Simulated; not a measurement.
Problem. Monolayer TaGe₂P₄ (MA2Z4 (prismatic core, outer Z over the empty site)-type, P-6m2 in the vacuum cell, 7 atoms) is relaxed with the unnamed program at the r²SCAN+D4 level (PAW). What in-plane lattice and thickness result?

Solution. a = 3.590 Å; 9.54 Å between the outermost nuclei.

Electronic character: metallic. Work function: 5.42 eV.

The layer was typed in or built on a layer type; whether it exists free-standing was not checked. The cell was relaxed with r²SCAN+D4 under the symmetry of its start; whether a distortion lowers the energy is not shown. The workflow began spin-polarised and lost its moments. The result is non-magnetic; the cell computed holds one Ta atom, so antiferromagnetic order between Ta atoms was not within reach. Spin–orbit coupling is left out wherever it is not named.

Potentials: the later of the program's two PAW sets.
